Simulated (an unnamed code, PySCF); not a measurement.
Task: Find candidates with highest occupied level -7.1 to -5 eV (PBE/def2-TZVPD, PySCF); atomisation energy De 180 to 230 kJ/mol (CCSD(T)/CBS(def2-TZVPPD,def2-QZVPPD), the unnamed code); orbital gap 1.4 to 1.9 eV (PBE/def2-TZVPD, PySCF).

Result: Several could match; the one computed here: 

| substance | highest occupied level | atomisation energy De | orbital gap | conditions |
|---|---|---|---|---|
| I2 (SMILES II) | -6.29 eV | 196.3 kJ/mol | 1.75 eV | gas phase, geometry B3LYP-D3(BJ)/def2-TZVP; geometry B3LYP-D3(BJ)/def2-TZVP (unnamed code). Frozen core, no spin-orbit coupling |

Stability and synthesis are not judged here.
